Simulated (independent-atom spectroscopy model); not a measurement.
**X-ray fluorescence of NaCd₄As₃**

Material: NaCd₄As₃, density 6.002 g/cm³ (from a cell in the Crystallography Open Database). Simulated primary fluorescence of a thick homogeneous sample (Sherman equation, xraylib cascade cross sections); no secondary enhancement or detector response. Only a fixed set of main lines is modelled (Kα, Kβ; from Sc Lℓ, Lη, Lα, Lβ1-4,6,15, Lγ1-3; from Gd Mα and Mβ, which are rough), and Siegbahn partners within 80 eV are merged at their weighted mean. Lines under 1 keV or 0.3 % are left out.

Conditions: 30 keV photons, incidence 60°, take-off 40° from the surface.

```
energy (keV)  assignment  relative intensity  depth (μm)
       3.133    Cd Lα1,2                0.50         1.6
      10.532    As Kα1,2                 8.7          10
      11.724    As Kβ1,3                 1.6          13
      22.984      Cd Kα2                52.6          27
      23.174      Cd Kα1               100.0          27
      26.083    Cd Kβ1,3                31.5          31
      26.644      Cd Kβ2                 5.7          31
```

The depth is the 1/e sampling depth of each line in this geometry.

Question: How do the shares of the listed intensity compare with the atomic fractions?

Answer: Cd: 94.9 % of the intensity, 50.0 % of the atoms; As: 5.1 % of the intensity, 37.5 % of the atoms. Excitation, fluorescence yield and absorption in the matrix differ from line to line. No peak is listed for Na (not excited, outside the range or under the cut).
